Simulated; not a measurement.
TeW (CsCl type, Pm-3m), PBE in a plane-wave PAW code, all energies at zero smearing, with the estimated change up to a 700 eV cutoff added, with one set of potentials and settings (totals compare only within such a set). Cell of 2 atoms (1 W, 1 Te): -17364.397 eV.

```
element              reference phase  E (eV/atom)
-------  ---------------------------  -----------
W         Im-3m, 1 atoms in the cell  -10385.9177
Te       P3_221, 3 atoms in the cell   -6980.0553
```

Formation energy per atom, worked out: (-17364.397 − 1×(-10385.9177) − 1×(-6980.0553))/2 = 0.788 eV/atom (76 kJ per mol of atoms), at 0 K, without zero-point energy or fitted corrections.

A made-up cell: these elements were put on the sites of a structure type; neither database checked (COD, Materials Project) lists it. Whether it is the stable phase at ambient conditions was not checked. Symmetry was held in the PBE relaxation; whether a distortion lowers the energy is not shown. No spin polarisation was allowed. The references are the lowest solids computed at this level, not always the standard phases. Spin–orbit coupling is left out wherever it is not named.

Potentials: the earlier of the program's two PAW sets.
